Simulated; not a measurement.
The slice is one period of a (1 -1 0 0) plane through atoms; its size isn't given.

These are PBE (plane waves to 420 eV, PAW, scalar-relativistic) values and carry that method's errors. Near the nuclei the fields are pseudised (PAW); where an atom keeps semicore shells as valence, they peak there.

```
|985200000258|
|653100000135|
|221000000012|
|000000000000|
|000000000000|
|000000000000|
|000000000000|
|000000000000|
|000000100000|
|000001110000|
|000000100000|
|000000000000|
|000000000000|
|000000000000|
|000000000000|
|000000000000|
|221000000012|
|653100000135|
|985200000258|
|996200000269|
```
Scale: ten equal steps from -1.54 (start of '0') to 1.32 (end of '9'), in the order '0123456789'. Values: log₁₀ of the valence density in e/Å³. The map has 12 points along u (one character each, u = 0 at the left) and 20 along v (v = 0 in the bottom row). The scale is logarithmic, as a density can span decades between atoms and voids.

```
|xx%  -#-  %x|
|@@-  +#+  -@|
|.   :#%#:   |
|   :*%%%*:  |
|:-+#######+-|
|#%%#*+=+*#%%|
|@@%*:. .:*%@|
|@%#-     -#%|
|@%+.     .+%|
|@%+.     .+%|
|@%+.     .+%|
|@%#-     -#%|
|@@%*:. .:*%@|
|#%%#*+=+*#%%|
|:-+#######+-|
|   :*%%%*:  |
|:   :#%#:   |
|@@-  +#+  -@|
|xx%  -#-  %x|
|xx@. -#- .@x|
```
Scale: ten equal steps from 0.03 (start of ' ') to 0.61 (end of '@'), in the order ' .:-=+*#%@'. Values: electron localisation function (ELF). The map has 12 points along u (one character each, u = 0 at the left) and 20 along v (v = 0 in the bottom row). Points within 0.5 Å of a nucleus are blanked (x), as the pseudised field means little there.

Q: Which relaxed crystal do these maps come from?
A. Ru (hcp, Mg type)
B. Co (hcp, Mg type)
C. Cd (hcp, Mg type)
D. Na (hcp, Mg type)

A: D, Na (hcp, Mg type). Atoms on the slice: Na at (0.00, 0.00)

All were relaxed with their symmetry unable to fall. Relaxed Co ends ferromagnetic. Ru is run without spin polarisation. The relaxed volume of Cd is well above the measured one; the method has no dispersion term. This is one of several known forms of Na; the measured ambient cells at hand have space group No. 229. Other magnetic orders were not checked, so this need not be the ground state. (This holds for the magnetic or f-shell members.)
